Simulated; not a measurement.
AlC₆:
```
AlC6
1.0
    4.24684     0.00000     0.00000
   -2.12342     3.67787     0.00000
    0.00000     0.00000     5.27422
C Al
6 1
Direct
  0.33364   0.33364   0.00000
  0.33364   0.00000   0.00000
  0.00000   0.66636   0.00000
  0.00000   0.33364   0.00000
  0.66636   0.00000   0.00000
  0.66636   0.66636   0.00000
  0.00000   0.00000   0.50000
```

Relaxed with LDA. Special points in fractions of this cell's reciprocal vectors: Γ (0.000, 0.000, 0.000); M (0.500, 0.000, 0.000); K (0.333, 0.333, 0.000); A (0.000, 0.000, 0.500); L (0.500, 0.000, 0.500); H (0.333, 0.333, 0.500).

Problem. List the band energies nearest the Fermi level at these points for DFT-LDA with PAW potentials.

Solution. In eV from the Fermi level; about four levels below and three above (degenerate sets whole), none deeper than 8.9 eV; points with the same levels are listed once.

```tsv
k	below	above
Γ	-1.43 -1.43 -1.13 -1.13	3.30 3.38 3.38
M	-6.69 -3.73 -3.69 -0.87	0.06 2.31 4.82
K	-5.97 -5.97 -3.49 -0.09 -0.09	2.99 3.71 3.71
A	-1.70 -1.70 -1.25 -1.25	0.97 4.58 4.58
L	-7.40 -6.96 -3.90 -2.13	0.25 0.56 2.06
H	-6.76 -6.23 -6.23 -1.58	1.29 1.29 2.23
```

Space group P6/mmm. The start of the workflow was typed in or built on a structure type; neither database checked (COD, Materials Project) lists it. Its standing as an ambient phase is unchecked. Symmetry was held in the LDA relaxation; its stability against distortions is not shown here. The volume moved by 19 % from the start of the relaxation. Its formation energy is positive at this level, so the cell may be metastable or incomplete. A crystal of weakly bound units computed without a dispersion correction: the cell and the soft elastic constants depend strongly on that.

Potentials: the earlier of the program's two PAW sets. The files were generated under PBE; for other functionals the program regenerates the frozen cores, and for LDA and PBEsol the local potential too.
